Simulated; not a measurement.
# Calculated field gradients at the nuclei for Cs4TlSbCl12

The cell is a Materials Project structure (computed, not necessarily an observed phase), atoms as given.

```xyz
18
Lattice="7.6569 0.0000 0.0000 0.0000 7.6569 0.0000 0.0000 0.0000 10.6296" Properties=species:S:1:pos:R:3 pbc="T T T"
Cs    3.8284    0.0000    8.2634
Cs    0.0000    3.8284    2.3661
Cs    3.8284    0.0000    2.3661
Cs    0.0000    3.8284    8.2634
Tl    0.0000    0.0000    0.0000
Sb    3.8284    3.8284    5.3148
Cl    0.0000    0.0000    7.9920
Cl    3.8284    3.8284    2.8989
Cl    5.5373    5.5373    5.3148
Cl    1.8678    1.8678    0.0000
Cl    5.5373    2.1196    5.3148
Cl    1.8678    5.7890    0.0000
Cl    0.0000    0.0000    2.6375
Cl    3.8284    3.8284    7.7306
Cl    2.1196    2.1196    5.3148
Cl    5.7890    5.7890    0.0000
Cl    2.1196    5.5373    5.3148
Cl    5.7890    1.8678    0.0000
```

Sites (sets of like atoms) are named by element and the number of their first atom in this list.

Method: Kohn–Sham DFT, r2SCAN, plane waves and PAW, scalar-relativistic, 500 eV cutoff, Γ-centred 4×4×3 k-points, Fermi–Dirac smearing 0.02 eV.

V_zz is the principal component of the electric field gradient with the largest magnitude, η = (V_xx − V_yy)/V_zz and C_Q = eQV_zz/h. ν_Q = 3|C_Q|/[2I(2I − 1)].

133Cs: I = 7/2, Q = -3.430 mb; ¹²³Sb: I = 7/2, Q = -692.0 mb; 35Cl: I = 3/2, Q = -81.12 mb. Nuclear quadrupole moments: year-2017 set (Pyykkö).

```csv
site,atoms (order as listed),first shell,C_Q (MHz),η,ν_Q (MHz)
Cs,"1, 2, 3, 4",12 Cl at 3.60–4.01 Å,0.195,0.13,0.014
Sb,6,6 Cl at 2.42 Å,5.82,0.00,0.416
Cl7,"7, 13",1 Tl at 2.64 Å,-25.4,0.00,12.7
Cl8,"8, 14",1 Sb at 2.42 Å,-48.4,0.00,24.2
Cl9,"9, 11, 15, 17",1 Sb at 2.42 Å,-48.1,0.02,24.1
Cl10,"10, 12, 16, 18",1 Tl at 2.64 Å,-23.6,0.01,11.8
```

An axis of threefold or higher order runs through Sb, Cl7 and Cl8, so V_zz lies along it and η is zero. At Cl9 V_zz points along its bond to Sb (within 1°). At Cl10 V_zz points along its bond to Tl (within 1°).

Tl has no stable isotope with a ground-state quadrupole moment in the table, so these sites are left out.

Without spin–orbit coupling the gradients at and beside Tl can be off by some per cent, at some sites by more. With these PAW files V_zz is typically within 2 to 3 % of all-electron values, but misses above 10 % occur on Sb.

Hardware: 1 thread of Arm Neoverse V1 (aarch64; 8 cores open to the job, memory cap 2.5 GiB, no GPU), a shared host with a load of 0.5 a core. Wall time 2.5 min, CPU time 2.5 min, peak memory 2.1 GiB.
